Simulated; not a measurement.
Cd(GaSe2)2, in the lowest of the structures calculated here: I-4 (No. 82), tI14; a = 5.8681 Å, b = 5.8681 Å, c = 10.9788 Å, α = 90.00°, β = 90.00°, γ = 90.00°; Se 8g (0.272, 0.262, 0.138); Ga 2c (0.000, 0.500, 0.250); Ga 2b (0.000, 0.000, 0.500); Cd 2a (0.000, 0.000, 0.000). All values below come from PBE (plane waves to 420 eV, PAW, scalar-relativistic). Element references, the lowest calculated here: Cd (P6₃/mmc), Se (P3₁21), Ga (Cmce).

Total energies (eV/atom, σ → 0; comparable only within this code, potentials and settings):

```json
[
 {"phase": "Cd(GaSe2)2 (I-4)", "E (eV/atom)": "-5385.886"},
 {"phase": "Cd (P6₃/mmc)", "E (eV/atom)": "-8254.454"},
 {"phase": "Se (P3₁21)", "E (eV/atom)": "-5469.079"},
 {"phase": "Ga (Cmce)", "E (eV/atom)": "-3783.021"}
]
```

Q: What is the formation energy of this I-4 form of Cd(GaSe2)2 from the elements?

A: E_f = -5385.886 − [1 × (-8254.454) + 2 × (-3783.021) + 4 × (-5469.079)] / 7 = -0.63 eV/atom (-4.4 eV per formula unit).

Static energies, no anion corrections, no zero-point energy. Values are rounded to 0.01 eV/atom. The compounds carry no spin polarisation.
